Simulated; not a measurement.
Rigid (111) slab of ScAl2, space group Fd-3m (No. 227):

```yaml
crystal:
  lattice:
    - [5.36453, 0.00000, 0.00000]
    - [-2.68227, 4.64582, 0.00000]
    - [0.00000, 0.00000, 25.76025]
  atoms:
    - { symbol: Al, position: [0.83333, 0.16667, 0.32997] }
    - { symbol: Al, position: [0.83333, 0.66667, 0.32997] }
    - { symbol: Al, position: [0.33333, 0.16667, 0.32997] }
    - { symbol: Sc, position: [0.33333, 0.66667, 0.39373] }
    - { symbol: Al, position: [0.66667, 0.33333, 0.41498] }
    - { symbol: Sc, position: [0.00000, 0.00000, 0.43624] }
    - { symbol: Al, position: [0.50005, 0.49995, 0.50037] }
    - { symbol: Al, position: [0.50005, 0.00011, 0.50037] }
    - { symbol: Al, position: [0.99989, 0.49995, 0.50037] }
    - { symbol: Sc, position: [0.00000, 0.00000, 0.56131] }
    - { symbol: Al, position: [0.33333, 0.66667, 0.58580] }
    - { symbol: Sc, position: [0.66667, 0.33333, 0.61213] }
    - { symbol: Al, position: [0.16413, 0.83587, 0.66954] }
    - { symbol: Al, position: [0.16413, 0.32827, 0.66954] }
    - { symbol: Al, position: [0.67173, 0.83587, 0.66954] }
```

All numbers below come from DFT PBE, scalar-relativistic, plane waves, PAW. Cutoff 420 eV; k points 6×6×1 on the computed 16-atom cell (Γ-centred); Gaussian smearing, width 0.10 eV; no spin polarisation. A dipole correction removes the field between periodic images along c.

An adatom of Al is held over the places (i/4, j/4) of the 1×1 surface cell, counted from the highest atom (Al), and only its height relaxes; one adatom per 24.9 Å². 

Heights over the highest slab atom in Å:

```csv
i,j=0,j=1,j=2,j=3
0,2.60,2.40,2.60,2.36
1,2.36,2.24,2.26,2.36
2,2.60,2.24,1.65,2.26
3,2.40,2.40,2.24,2.24
```

**Question.** Among these places, where is the adatom most and least stable, and how far apart in energy?

**Answer.** Lowest at (i, j) = (2, 2); highest at (0, 0), (0, 2), (2, 0), 0.87 eV above. All energies in eV:

```
i j=0   j=1   j=2   j=3
0  0.87  0.68  0.87  0.63
1  0.63  0.56  0.57  0.63
2  0.87  0.55  0.00  0.57
3  0.68  0.68  0.55  0.56
```

Wall time of the runs, where recorded: PBE cell relaxation (6 atoms), 21 s on one thread of Arm Neoverse V1; PBE relaxation (11 runs, 15 to 16 atoms), 76 s to 6.6 min each on 2 threads of Intel Xeon at 2.5 GHz (Skylake/Cascade Lake). Launch command of the longest: `dft run input.yaml --threads 2 --pin off --max-ram 5120MiB --backend cpu --events-out ev --progress --plain --runs-dir out`. This isn't a like-for-like benchmark. The hosts were shared, and the program was a development build.
